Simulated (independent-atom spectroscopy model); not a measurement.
# CeGe₄Rh₆: ion backscattering

Material: CeGe₄Rh₆, density 10.187 g/cm³ (from a DFT-relaxed cell). Simulated ion backscattering from a thin film (Rutherford cross sections with L'Ecuyer screening, mean atomic weights, no energy loss or resonances); ideal resolution, and atoms about as light as the ion give no peak.

Conditions: 2 MeV ⁴He ions, scattering angle 150°.

```csv
energy (keV),assignment,relative intensity,kinematic factor,cross section (b/sr)
1628,Ge,33.7,0.8139,1.51
1730,Rh,100.0,0.8648,2.98
1798,Ce,27.6,0.8988,4.94
```

Question: How do the shares of the listed intensity compare with the atomic fractions?

Answer: Rh: 62.0 % of the intensity, 54.5 % of the atoms; Ge: 20.9 % of the intensity, 36.4 % of the atoms; Ce: 17.1 % of the intensity, 9.1 % of the atoms. The Rutherford cross section grows roughly as Z².
